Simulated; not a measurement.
WO₃:
```yaml
crystal:
  lattice:
    - [3.79933, 0.00000, 0.00000]
    - [0.00000, 3.79933, 0.00000]
    - [0.00000, 0.00000, 3.79933]
  atoms:
    - { symbol: W, position: [0.00000, 0.00000, 0.00000] }
    - { symbol: O, position: [0.00000, 0.00000, 0.50000] }
    - { symbol: O, position: [0.50000, 0.00000, 0.00000] }
    - { symbol: O, position: [0.00000, 0.50000, 0.00000] }
```

Relaxed with PBEsol.

Problem. Give charges and volumes of the independent atoms from Bader basins, DFT-PBEsol with PAW potentials.

Solution. 

```csv
atom,Bader charge (e),Bader volume (Å³)
W1,+3.08,9.0
O2,-1.03,14.6
```

The basins of W and the three equivalent O atoms add up to a little less than the cell volume of 54.8 Å³; the rest is assigned to no atom. Space group Pm-3m (ReO3 type). The first step of the workflow began from a Materials Project structure, measured or hypothetical; the Crystallography Open Database copy checked does not list it. COD files the formula under space group No. 2, 14, 62, 129, 130, 191, so this cell is another polymorph or a model. Whether it is the stable phase at ambient conditions was not checked. The cell was relaxed with PBEsol under the symmetry of its start; its stability against distortions is not shown here. No spin polarisation was allowed. No Hubbard U is applied. Spin–orbit coupling is left out wherever it is not named.

Potentials: the later of the program's two PAW sets.
